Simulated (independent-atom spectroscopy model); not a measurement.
**ErNi₂B₂: electron backscattering and penetration**

Material: ErNi₂B₂, density 8.648 g/cm³ (from a DFT-relaxed cell). Monte Carlo simulation with 6000 electron tracks, free-atom Dirac elastic cross sections and the Joy-Luo stopping power; no straggling, secondaries or channelling.

Beam tilt 0° from the normal.

```tsv
beam (keV)	backscatter coefficient	mean exit energy / beam energy	depth holding 99 % of tracks (nm)	median deposition depth (nm)	radius holding 90 % of exits (nm)
5	0.35	0.71	120	37	61
15	0.36	0.72	670	200	370
30	0.38	0.73	2100	630	1100
```

Run: 1.4 s of CPU time on 1 thread of Intel(R) Xeon(R) Processor @ 2.60GHz (shared host), peak memory 0.87 GiB.
